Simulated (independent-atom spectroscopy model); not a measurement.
**Angle-resolved photoemission from 2.5 nm NbN on SrTiO₃**

Calculated: angle-resolved photoelectron peak ratio of a uniform film on a substrate, with effective attenuation lengths from TPP-2M inelastic mean free paths (nominal band gaps) corrected for elastic scattering by the single-scattering albedo, Dirac-Hartree-Slater cross sections, magic-angle geometry in the dipole approximation. Angles are from the surface normal. Film NbN (7.88 g/cm³) on SrTiO₃ (5.12 g/cm³), photon energy 5414.7 eV, peaks Nb 2p3/2 (film) and Ti 1s (substrate).

Attenuation lengths: 3.56 nm for the film peak in the film, 0.718 nm for the substrate peak in the film and 0.856 nm in the substrate.

The ratio is R = R∞·[1 − exp(−d/(L_f cos θ))]/exp(−d/(L_s cos θ)), with L_f and L_s the first two lengths and R∞ = 6.851 the ratio of the bulk signals, which holds the third.

```
emission angle (°)  film/substrate ratio
                 0                   112
                10                   120
                20                   147
                30                   212
```
